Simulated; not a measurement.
Input:

GaP:
Space group P6₃mc (No. 186); a = 3.8817 Å, b = 3.8817 Å, c = 6.3953 Å, α = 90.00°, β = 90.00°, γ = 120.00°

```tsv
atom	site	symmetry	x	y	z
Ga	2b	3m.	0.3333	0.6667	0.0000
P	2b	3m.	0.3333	0.6667	0.3740
```

This is the PBE-relaxed structure.

All from PBE (plane waves, PAW), unless another level is named. Predict the band gap.

1.29 eV (direct).

What about the valence-band maximum?

at Γ.

And the weight of the valence-edge state by species (Voronoi cells)?

P 79 %, Ga 21 %.

Space group P6_3mc (wurtzite). The workflow started from a Materials Project entry (that database holds measured and hypothetical structures alike); the Crystallography Open Database copy checked does not list it. It is not the phase usual at ambient conditions (space group No. 216). Symmetry was held in the PBE relaxation; its stability against distortions is not shown here. Spin–orbit coupling is left out wherever it is not named.

Potentials: the later of the program's two PAW sets.
